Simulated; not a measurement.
A run. Input:

Input:
```yaml
crystal:
  lattice:
    - [3.4600000446, 0.0, 0.0]
    - [-1.7300000223, 2.9964479357, 0.0]
    - [0.0, 0.0, 5.53254]
  atoms:
    - { symbol: Tl, position: [0.3333333333, 0.6666666667, 0.75] }
    - { symbol: Tl, position: [0.6666666667, 0.3333333333, 0.25] }
kpoints:
  mp_grid: { grid: [11, 11, 6] }
basis: { xc_grid: 2 }
hamiltonian:
  xc: pbe
  dispersion: d3bj
  pseudopotentials: { paw: { folder: ./paw }, kind: paw }
scf:
  occupations: { method: gaussian, width: 0.1 }
relax:
  f_tol: 0.02
  max_steps: 150
  cell: {}
output: { eigenvalues: true }
```

Output (shortened):

```
Pseudopotential: Tl, paw, valence charge 13
Functional definition: PBE
Crystal: 2 atoms, lattice volume = 57.360 Å³
Basis set: ecut = 420 eV, 1105 PW (Γ), exchange–correlation on 48×48×80 points (8 copies of the dense FFT grid, shifted against one another)
Bands: 17, of which v1, the nominal top of the filled ones, is band 13 counted from 1 (12 counted from 0)
Symmetry: 24 space group operations
Space group: P63/mmc (ITA 194), of the structure as read, at distance tolerance 3.9e-5 Å
k-points: 64 of 726
SCF iter   1: F=—  HF=-22893.343036 eV  |F-HF|=—  |Δ(HF+E_count)|=         —  Δρ=1.28e-2  dr2=1.41e-1  ethr=3.10e-3  ⟨swp⟩=5.7  Hψ=5205  notcnv=0
preconditioner: auto → Kerker (q_TF=auto, 2.391 Å⁻¹)
SCF iter   2: F=—  HF=-22893.299024 eV  |F-HF|=—  |Δ(HF+E_count)|=   4.40e-2  Δρ=7.02e-3  dr2=4.21e-2  ethr=5.42e-4  ⟨swp⟩=2.1  Hψ=1946  notcnv=0  defer=1
SCF iter   3: F=—  HF=-22893.286866 eV  |F-HF|=—  |Δ(HF+E_count)|=   1.22e-2  Δρ=1.96e-3  dr2=2.09e-3  ethr=1.62e-4  ⟨swp⟩=2.4  Hψ=1707  notcnv=0  defer=2
SCF iter   4: F=—  HF=-22893.286990 eV  |F-HF|=—  |Δ(HF+E_count)|=   1.24e-4  Δρ=2.87e-4  dr2=3.90e-5  ethr=8.03e-6  ⟨swp⟩=2.0  Hψ=1994  notcnv=0  defer=15
SCF iter   5: F=—  HF=-22893.287039 eV  |F-HF|=—  |Δ(HF+E_count)|=   4.86e-5  Δρ=6.20e-5  dr2=1.81e-6  ethr=1.50e-7  ⟨swp⟩=3.0  Hψ=1905  notcnv=0  defer=15
SCF iter   6: F=—  HF=-22893.287041 eV  |F-HF|=—  |Δ(HF+E_count)|=   2.21e-6  Δρ=1.36e-5  dr2=1.10e-7  ethr=6.98e-9  ⟨swp⟩=2.5  Hψ=1908  notcnv=0  defer=15
SCF iter   7: F=-22893.287041 eV  HF=-22893.287041 eV  |F-HF|=2.44e-9  |Δ(HF+E_count)|=   1.19e-7  Δρ=2.94e-6  dr2=5.93e-9  ethr=3.85e-10  ⟨swp⟩=5.2  Hψ=3565  notcnv=0
SCF 1 converged in 7 iterations: F = -22893.287041 eV  dr2 = 5.93e-9
relax step   1: F+E_penalty+E_count = -22893.28704090 eV  Δ(F+E_penalty+E_count) = +0.000e0 eV  max|allowed force component| = 3.701e-17 eV/Å  Δτ_max = 0.0000 Å  P = +1.068 GPa  Ω = 57.360 Å³  (7 SCF iters, dr2 threshold 1.00e-7 eV, accepted)
Crystal: 2 atoms, lattice volume = 58.864 Å³
Basis set: ecut = 420 eV, 1117 PW (Γ), exchange–correlation on 48×48×80 points (8 copies of the dense FFT grid, shifted against one another)
iter 1 solved again at ethr=7.64e-7 eV; its pass at ethr=3.10e-3 eV (dr2=1.99e-4 eV) is discarded
SCF iter   1: F=—  HF=-22893.292599 eV  |F-HF|=—  |Δ(HF+E_count)|=         —  Δρ=5.61e-4  dr2=2.76e-4  ethr=7.64e-7  ⟨swp⟩=2.5  Hψ=7252  notcnv=0
preconditioner: auto → Kerker (q_TF=auto, 2.381 Å⁻¹)
SCF iter   2: F=—  HF=-22893.292522 eV  |F-HF|=—  |Δ(HF+E_count)|=   7.71e-5  Δρ=3.10e-4  dr2=8.42e-5  ethr=7.64e-7  ⟨swp⟩=2.1  Hψ=1916  notcnv=0
SCF iter   3: F=—  HF=-22893.292498 eV  |F-HF|=—  |Δ(HF+E_count)|=   2.37e-5  Δρ=7.84e-5  dr2=3.95e-6  ethr=3.24e-7  ⟨swp⟩=3.0  Hψ=1957  notcnv=0
SCF iter   4: F=-22893.292498 eV  HF=-22893.292498 eV  |F-HF|=7.63e-8  |Δ(HF+E_count)|=   1.33e-8  Δρ=1.54e-5  dr2=9.60e-8  ethr=7.69e-10  ⟨swp⟩=3.0  Hψ=4285  notcnv=0
SCF 2 converged in 4 iterations: F = -22893.292498 eV  dr2 = 9.60e-8
relax step   2: F+E_penalty+E_count = -22893.29249811 eV  Δ(F+E_penalty+E_count) = -5.457e-3 eV  max|allowed force component| = 2.602e-17 eV/Å  Δτ_max = 0.0000 Å  P = +0.145 GPa  Ω = 58.864 Å³  energy of the carried Pulay correction = -1.493e-4 eV  (4 SCF …
Crystal: 2 atoms, lattice volume = 59.114 Å³
iter 1 solved again at ethr=1.36e-8 eV; its pass at ethr=3.10e-3 eV (dr2=3.53e-6 eV) is discarded
SCF iter   1: F=—  HF=-22893.292622 eV  |F-HF|=—  |Δ(HF+E_count)|=         —  Δρ=9.39e-5  dr2=8.37e-6  ethr=1.36e-8  ⟨swp⟩=3.0  Hψ=7257  notcnv=0
preconditioner: auto → Kerker (q_TF=auto, 2.379 Å⁻¹)
SCF iter   2: F=—  HF=-22893.292625 eV  |F-HF|=—  |Δ(HF+E_count)|=   3.26e-6  Δρ=5.71e-5  dr2=2.96e-6  ethr=1.36e-8  ⟨swp⟩=2.9  Hψ=1951  notcnv=0
SCF iter   3: F=—  HF=-22893.292624 eV  |F-HF|=—  |Δ(HF+E_count)|=   7.39e-7  Δρ=1.47e-5  dr2=1.56e-7  ethr=9.77e-9  ⟨swp⟩=3.0  Hψ=1989  notcnv=0
SCF iter   4: F=-22893.292624 eV  HF=-22893.292624 eV  |F-HF|=2.31e-9  |Δ(HF+E_count)|=   1.32e-8  Δρ=2.65e-6  dr2=4.09e-9  ethr=2.46e-10  ⟨swp⟩=4.1  Hψ=3732  notcnv=0
SCF 3 converged in 4 iterations: F = -22893.292624 eV  dr2 = 4.09e-9
relax step   3: F+E_penalty+E_count = -22893.29262412 eV  Δ(F+E_penalty+E_count) = -1.260e-4 eV  max|allowed force component| = 1.156e-17 eV/Å  Δτ_max = 0.0000 Å  P = +0.014 GPa  Ω = 59.114 Å³  energy of the carried Pulay correction = -1.734e-4 eV  (4 SCF …
Crystal: 2 atoms, lattice volume = 59.114 Å³
iter 1 solved again at ethr=4.63e-8 eV; its pass at ethr=3.10e-3 eV (dr2=1.20e-5 eV) is discarded
SCF iter   1: F=—  HF=-22893.292800 eV  |F-HF|=—  |Δ(HF+E_count)|=         —  Δρ=2.68e-5  dr2=8.61e-8  ethr=4.63e-8  ⟨swp⟩=3.0  Hψ=8528  notcnv=0
preconditioner: auto → Kerker (q_TF=auto, 2.379 Å⁻¹)
SCF iter   2: F=—  HF=-22893.292803 eV  |F-HF|=—  |Δ(HF+E_count)|=   2.99e-6  Δρ=1.38e-5  dr2=1.96e-8  ethr=3.31e-10  ⟨swp⟩=2.5  Hψ=1916  notcnv=0
SCF iter   3: F=—  HF=-22893.292803 eV  |F-HF|=—  |Δ(HF+E_count)|=   9.04e-8  Δρ=2.19e-6  dr2=1.10e-9  ethr=7.55e-11  ⟨swp⟩=2.0  Hψ=1920  notcnv=0
SCF iter   4: F=—  HF=-22893.292803 eV  |F-HF|=—  |Δ(HF+E_count)|=   1.80e-9  Δρ=2.98e-7  dr2=7.69e-11  ethr=4.23e-12  ⟨swp⟩=3.0  Hψ=1933  notcnv=0
SCF iter   5: F=-22893.292803 eV  HF=-22893.292803 eV  |F-HF|=1.46e-11  |Δ(HF+E_count)|=  3.27e-11  Δρ=5.77e-8  dr2=2.75e-12  ethr=1.00e-12  ⟨swp⟩=5.2  Hψ=4729  notcnv=0
SCF 4 converged in 5 iterations: F = -22893.292803 eV  dr2 = 2.75e-12
relax step   4: F+E_penalty+E_count = -22893.29280347 eV  Δ(F+E_penalty+E_count) = -1.794e-4 eV  max|allowed force component| = 2.313e-18 eV/Å  Δτ_max = 0.0000 Å  P = +0.015 GPa  Ω = 59.114 Å³  stress off target by 4.41e-2 GPa  SCF on the basis re-selected at …
basis re-selected at this cell: Δ(F+E_penalty+E_count) = -1.794e-4 eV, ΔP = +0.001 GPa vs the last step
the relaxation is at rest under the 24 symmetry operations that the run kept from its start: a minimum is not shown …
SCF converged after 5 iterations
Stability not checked: this state was not tested for a lower state beside it, because too few of the mixer's solves of this state at the end of the SCF gave a …
Free energy (F): -22893.292803 eV
Harris-Foulkes:  -22893.292803 eV  (|F-HF|=1.46e-11)
Internal energy: -22893.286230 eV  (E = F + TS)
E sigma→0 (E₀):  -22893.289517 eV
Entropy (-TS):   -0.006573 eV (-3.287 meV/atom)
Fermi energy:    10.114599 eV
--- Per-component energies (eV) ---
  E_band       = 10.007516
  E_kinetic    = 533.014554
  E_local      = -1653.411154  (includes V_loc(G=0)·N_el)
  E_nonlocal   = 629.813538
  E_hartree    = 613.402151
  E_xc         = -372.442217
  E_vxc        = -247.244344  (∫ρ·V_xc dr)
  E_paw        = -20369.927235  (= ΣΔE_a)
  E_vpaw       = -478.969284  (= ΣTr[D̂ρ^β])
  E_aug_tail   = -0.000086  (compensation charges beyond the density's cutoff)
  E_ewald      = -2273.073174
  E_disp       = -0.662606  (pairwise vdW)
  E_smearing   = -0.006573  (= −TS)
  E_closure    = 0.000000  (closes the sum)
  Σ components = -22893.292803   (vs F -22893.292803, Δ=0.00e0)
  [band-id]    e_kinetic+e_local+e_nonlocal+2·e_hartree+e_vxc+e_vpaw+e_augmentation_tail = 10.007526   (vs E_band 10.007516, Δ=1.02e-5)
--- Forces (eV/Å), atoms counted from 1 ---
  atom   1  Tl     0.00000000     0.00000000     0.00000000
  atom   2  Tl     0.00000000     0.00000000     0.00000000
  max |Σ_I F_I| component: 4.63e-18 eV/Å
--- Stress (GPa, compression-positive) ---
        0.044080       0.000000       0.000000
        0.000000       0.044080       0.000000
        0.000000       0.000000      -0.042761
  P = ⅓ Tr σ = 0.0151 GPa (0.151 kbar)
--- Band table (eV; the first three rows and the last of 64) ---
  k-point 0: bands = ["-1.5982", "-1.4000", "-1.3820", "-1.3820", "-1.3337", "-1.3337", "-1.2729", "-1.2729", "-0.9633", "-0.9633", "0.3188", "5.0038", "7.4340", "17.9186", "17.9186", "19.9218", "19.9218"]
  k-point 1: bands = ["-1.5809", "-1.4049", "-1.4039", "-1.4039", "-1.3479", "-1.3479", "-1.2269", "-1.2269", "-0.9729", "-0.9729", "0.4670", "4.0896", "8.6432", "18.0369", "18.0369", "18.9611", "19.7833"]
  k-point 2: bands = ["-1.5349", "-1.4287", "-1.4212", "-1.4212", "-1.3807", "-1.3807", "-1.1439", "-1.1439", "-1.0054", "-1.0054", "0.9243", "2.7857", "10.8289", "16.1372", "18.3738", "18.3738", "19.3934"]
  k-point 63: bands = ["-1.5397", "-1.5397", "-1.3393", "-1.3393", "-1.2555", "-1.2555", "-1.1412", "-1.1412", "-0.9488", "-0.9488", "5.9186", "5.9186", "9.0785", "9.0785", "10.8280", "10.8280", "17.4794"]
--- Relaxed structure (3 steps of the walk, 3 accepted, 1 SCFs on fresh bases) ---
  F+E_penalty+E_count = -22893.29280347 eV   max|allowed force component| = 2.313e-18 eV/Å   (the final SCF, on the basis selected at the relaxed cell)
  cell:  # Å, volume = 59.1138 Å³
    - [3.493719735842023, 0.0, -1.3142835259050887e-18]
    - [-1.7468598679210114, 3.02565004494225, 6.571417629525423e-19]
    - [-2.1015393308396565e-18, 0.0, 5.592196115348692]
  atoms:
    - { symbol: Tl, position: [0.3333333333333333, 0.6666666666666666, 0.7499999999999998] }
    - { symbol: Tl, position: [0.6666666666666666, 0.3333333333333333, 0.24999999999999997] }
```

Cost: very roughly 11 core-seconds on shared cores.

Space group P6_3/mmc (hcp (Mg type)). The PBE+D3(BJ) relaxation kept the symmetry of its start. The pairwise dispersion correction was not fitted to metals. Spin–orbit coupling is left out wherever it is not named.

Potentials: the earlier of the program's two PAW sets.

The program is a plane-wave DFT code.
